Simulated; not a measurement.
CF4 on a (100) slab of GaN (P6_3mc (No. 186)), 6 planes, outer planes GaN (top) and GaN (bottom), its top face closed with OH (H on the anions), its bottom face closed with H, 1 a cell of 33.3 Å², relaxed and still whole (its atoms last):

```
CELL_PARAMETERS angstrom
6.39313 0.00000 0.00000
0.00000 5.20857 0.00000
0.00000 0.00000 29.96815
ATOMIC_POSITIONS crystal
Ga 0.50000 0.00081 0.31580
Ga 0.00000 0.00081 0.31580
N 0.50000 0.62419 0.31580
N 0.00000 0.62419 0.31580
Ga 0.75000 0.50081 0.34659
Ga 0.25000 0.50081 0.34659
N 0.75000 0.12419 0.34659
N 0.25000 0.12419 0.34659
Ga 0.75000 0.00081 0.40817
Ga 0.25000 0.00081 0.40817
N 0.75000 0.62419 0.40817
N 0.25000 0.62419 0.40817
Ga 0.00002 0.49947 0.43923
Ga 0.50000 0.49966 0.43944
N 0.00001 0.12328 0.43943
N 0.50008 0.12317 0.43957
Ga 0.00026 0.99722 0.50060
Ga 0.50008 0.99739 0.50081
N 0.00004 0.62325 0.50047
N 0.50015 0.62310 0.50102
Ga 0.24981 0.50651 0.53274
Ga 0.75142 0.50598 0.53249
N 0.24985 0.12948 0.53033
N 0.75027 0.12924 0.53045
H 0.49999 0.09686 0.26580
H 0.00002 0.09690 0.26580
H 0.49999 0.55724 0.28366
H 0.00001 0.55715 0.28367
O 0.25997 0.64610 0.58915
O 0.78064 0.64712 0.58868
H 0.11951 0.63944 0.60205
H 0.65312 0.62880 0.60612
H 0.25067 0.04919 0.56180
H 0.75285 0.04947 0.56196
F 0.38754 0.33003 0.69465
C 0.36265 0.13158 0.66696
F 0.50359 0.14802 0.63393
F 0.39178 0.91243 0.68920
F 0.16972 0.13617 0.64987
```

These are results of an electronic-structure code, DFT PBE+D3(BJ), scalar-relativistic, plane waves, PAW, not measurements. Cutoff 420 eV; k points 3×3×1 on the computed 39-atom cell (Γ-centred); Gaussian smearing, width 0.05 eV; no spin polarisation. The cell repeats along c with a dipole correction in the vacuum.

It binds with 0.21 eV a molecule against the clean slab and the free molecule (no zero-point or thermal terms); its shortest contact is F–H 2.73 Å. Take first-order desorption with no barrier to adsorption, no reaction on the face and an assumed prefactor of 10^13 s⁻¹.

(1) How long does a molecule stay at 473 K?

(2) Where does its peak lie in a desorption experiment heated at 1 K/s?

(3) Is this physisorption or chemisorption?

## Answers

(1) τ = ν⁻¹·exp(E/k_BT) with k_BT = 0.0408 eV: E/k_BT = 5.2, so τ ≈ 2×10^-11 s. At about one hit a site a second (10⁻⁶ mbar) the coverage is near τ × 1 s⁻¹, so a layer needs more than atmospheric pressure.

(2) The peak obeys E/(k_B·T_p²) = (ν/β)·exp(−E/k_BT_p). Solving gives T_p ≈ 79 K (E/k_BT_p = 30.9). An error of 0.1 eV in E moves it by about 38 K, and larger molecules have larger prefactors, which lowers it.

(3) The tightest contact, F–Ga 3.90 Å, is 2.18 times the sum of covalent radii, and deformation and lateral interaction add up to -0.02 eV; under 0.01 e cross the plane between them. This is physisorption.

Wall-clock times, where recorded: PBE+D3(BJ) cell relaxation (4 atoms), 4.7 s on 8 threads; PBE+D3(BJ) single point (3 runs, 5 to 39 atoms), 1.4 to 13 s each on 4 threads; PBE+D3(BJ) relaxation (4 runs, 5 to 39 atoms), 12 s to 8 min each on 4 to 8 threads. They ran on various AMD EPYC, Arm Neoverse and Intel Xeon processors. Launch command of the longest: `dft run input.yaml --threads 4 --pin off --max-ram 10240MiB --backend cpu --events-out ev --progress --plain --runs-dir out`. Each time covers all that its run computed. The hosts were shared, so the times are rough. The program was a development build.
